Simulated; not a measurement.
**Notes on CsTaF6**

```
Cs F Ta
1.0
     3.95107    2.28115    2.73317
    -3.95107    2.28115    2.73317
     0.00000   -4.56230    2.73317
Cs F Ta
1 6 1
Cartesian
  0.0000 0.0000 0.0000
  -1.4734 0.3999 2.9947
  0.3904 -1.4759 2.9947
  1.0830 1.0760 2.9947
  1.4734 -0.3999 5.2048
  -0.3904 1.4759 5.2048
  -1.0830 -1.0760 5.2048
  0.0000 0.0000 4.0998
```

Single point with PBE, no spin polarisation. Cutoff 420 eV, PAW datasets, 5×5×5 Γ-centred k mesh, cold filling (width 0.153 eV).

**Contacts.** F–Ta at 1.88 Å: least valence density 1.03 e/Å³ and ELF 0.21 there. Cs–F at 3.12 Å: least valence density 0.07 e/Å³ and ELF 0.03 there, a closed-shell (ionic or weak) contact. Both are smooth PAW fields, read partly inside the augmentation spheres.
**Electronic structure.** The gap is 6.91 eV, indirect (the least direct gap found is 6.97 eV). A semilocal functional usually gives too small a gap.
**Charges.** Bader charges in e: Cs +0.96, Ta +3.19, F -0.69. In the mean Ta gives up most and F takes most.
**Stress.** The pressure is 6.1 GPa (compression positive), so with the atoms held at these fractions the cell would first expand; the forces are large, so a full relaxation may end otherwise.

Origin: a known structure type with other elements, at an estimated volume, so it need not be a known compound. 

Timing: the run behind this (8 atoms in its input) took 79 s (wall time) on one thread (processor not recorded). The program was a development build.
